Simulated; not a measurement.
CsCl (rock salt, Fm-3m), the unnamed program at the PBE level (PAW), all energies at zero smearing, with the estimated change up to a 700 eV cutoff added, with one set of potentials and settings (totals compare only within such a set). Cell of 2 atoms (1 Cs, 1 Cl): -6754.229 eV.

| element | reference phase | E (eV/atom) |
|---|---|---|
| Cs | P6_3/mmc, 2 atoms in the cell | -5670.7673 |
| Cl | Cmce, 4 atoms in the cell | -1079.4982 |

Formation energy per atom, worked out: (-6754.229 − 1×(-5670.7673) − 1×(-1079.4982))/2 = -1.982 eV/atom (-191 kJ per mol of atoms), at 0 K, without zero-point energy or fitted corrections.

The first step of the workflow began from a Materials Project structure, measured or hypothetical; the Crystallography Open Database files this formula in space group No. 225, but the cells were not matched. It is not the phase usual at ambient conditions (space group No. 221). Symmetry was held in the PBE relaxation; phonons on a q-mesh show no instability. The references are the lowest solids computed at this level, not always the standard phases (solids in place of the gases). Scalar-relativistic: spin–orbit coupling is off unless named, which matters more the heavier the elements.

Potentials: the later of the program's two PAW sets.
